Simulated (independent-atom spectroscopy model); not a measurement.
Simulated ion backscattering from a thin film (Rutherford cross sections with L'Ecuyer screening, mean atomic weights, no energy loss or resonances); ideal resolution, and atoms about as light as the ion give no peak. Conditions: 2.3 MeV ⁴He ions, scattering angle 170°.

Question: Every element of the compound shows at least one peak. Which elements are present, and in what ratio?

```csv
energy (keV),relative intensity
834,68.2
1189,55.0
1398,100.0
```

In this model the signal per atom, relative to the largest, is 0.227 for the peak at 834, 0.550 for the peak at 1189, 1.00 for the peak at 1398.

Answer: MgSO₃. Assignments: 834 O, 1189 Mg, 1398 S. Intensity over signal per atom gives O 68.2/0.227 ≈ 300, Mg 55.0/0.550 ≈ 100, S 100.0/1.00 ≈ 100, in the ratio 3 : 1 : 1.
